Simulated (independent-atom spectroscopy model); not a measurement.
Model calculation of the specular X-ray reflectivity by Parratt recursion with Névot-Croce roughness and Henke factors; no beam divergence or background; θ is the grazing angle of incidence, not 2θ. Photon energy 6930.3 eV (λ = 1.7890 Å).

Question: A film of Nb lies on Al₂O₃ (density 3.95 g/cm³, roughness 0.68 nm). What thickness, density and surface roughness give this curve?

(θ (°), log₁₀ R): (0.100, -0.02), (0.150, -0.02), (0.200, -0.03), (0.250, -0.05), (0.300, -0.06), (0.350, -0.09), (0.400, -0.14), (0.450, -0.26), (0.500, -0.55), (0.550, -1.19), (0.600, -1.77), (0.650, -1.52), (0.700, -1.51), (0.750, -1.71), (0.800, -2.13), (0.850, -2.69), (0.900, -2.66), (0.950, -2.42), (1.000, -2.38), (1.050, -2.51), (1.100, -2.80), (1.150, -3.26), (1.200, -3.53), (1.250, -3.29), (1.300, -3.13), (1.350, -3.13), (1.400, -3.29), (1.450, -3.60), (1.500, -4.03), (1.550, -4.17), (1.600, -3.94), (1.650, -3.80), (1.700, -3.82), (1.750, -3.98), (1.800, -4.27), (1.850, -4.66), (1.900, -4.79), (1.950, -4.59), (2.000, -4.47), (2.050, -4.49), (2.100, -4.63), (2.150, -4.90), (2.200, -5.25), (2.250, -5.41), (2.300, -5.26), (2.350, -5.15), (2.400, -5.16), (2.450, -5.28), (2.500, -5.53), (2.550, -5.85)

Answer: The curve was made with thickness 14.1 nm, density 8.44 g/cm³ and roughness 0.6 nm. In a fit the fringe spacing fixes the thickness, the fringe contrast, and the critical angle where the film's is the higher one, the density, and the decay at high angle the roughness. Three successive clear minima on this grid, from 1.55° to 2.25°, give λ/(2Δsin θ) ≈ 15 nm without a refraction correction.
